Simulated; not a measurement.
RaBr₂ in the fluorite structure

Computed with an electronic-structure code (plane waves, PAW, 600 eV cutoff): r²SCAN, scalar-relativistic, no spin polarisation, Γ-centred 6×6×6 mesh, 0.05 eV Gaussian smearing. The datasets are the program's generated set soft_2.

```cif
data_structure
_symmetry_space_group_name_H-M 'Fm-3m'
_symmetry_Int_Tables_number 225
_cell_length_a 7.9094
_cell_length_b 7.9094
_cell_length_c 7.9094
_cell_angle_alpha 90.000
_cell_angle_beta 90.000
_cell_angle_gamma 90.000
_cell_volume 494.79
loop_
_atom_site_label
_atom_site_type_symbol
_atom_site_symmetry_multiplicity
_atom_site_Wyckoff_symbol
_atom_site_fract_x
_atom_site_fract_y
_atom_site_fract_z
_atom_site_occupancy
Ra1 Ra 4 a 0.00000 0.00000 0.00000 1
Br1 Br 8 c 0.25000 0.75000 0.75000 1
```

This is a trial structure made by placing the elements on a prototype's sites, so it needn't be the stable form.

The cell above was scaled in volume, its shape and atoms being fixed by the lattice's symmetry. Energies are counted from the cell above.

Cell and atoms are those of this level's equilibrium.

```
V (Å³/atom)  ΔE (meV/atom)  P from the stress (GPa)
     39.583           5.60                     1.13
     40.408           1.35                     0.53
     41.233           0.00                     0.00
     42.057           1.23                    -0.47
     42.882           4.78                    -0.90
     44.119          13.88                    -1.45
```

Problem. Do the energies and the pressures agree? Compare −ΔE/ΔV between neighbouring points (1 meV/Å³ = 0.1602 GPa) with the mean of their pressures.

Solution. 
```csv
interval (Å³/atom),−ΔE/ΔV (GPa),mean P (GPa)
39.58 to 40.41,0.8,0.8
40.41 to 41.23,0.3,0.3
41.23 to 42.06,-0.2,-0.2
42.06 to 42.88,-0.7,-0.7
42.88 to 44.12,-1.2,-1.2
```
They differ by 0.01 GPa at most.

Problem. What do the two routes give for V0, B0 and B0′?

Solution. A third-order Birch–Murnaghan fit of the energies: V0 = 41.24 Å³/atom, B0 = 25 GPa, B0′ = 4.7. A polynomial of P in ln V, with B = −dP/d ln V at P = 0: V0 = 41.24 Å³/atom, B0 = 25 GPa, B0′ = 4.7.

B0·V0 = 25.1 GPa × 41.24 Å³ = 6.45 eV/atom sets the scale: near the minimum ΔE ≈ ½ B0 V0 x², with x = V/V0 − 1, and a pressure of 0.25 GPa squeezes the volume by about 1 %. At the ends of the curve: x = −4.0 % predicts 5.2 meV/atom and the run gives 5.6; x = +7.0 % predicts 15.8 meV/atom and the run gives 13.9. The curve is steeper than the parabola on the compressed side and flatter on the expanded side: the bulk modulus rises with pressure.

 Spin–orbit coupling, which matters for such heavy elements, is left out.

Cost: 6 of the runs behind this (r2SCAN single point; inputs of 3 atoms) took 12 to 47 s of wall time each (median 15 s), on 4 threads (processor not recorded). The program was a development build.
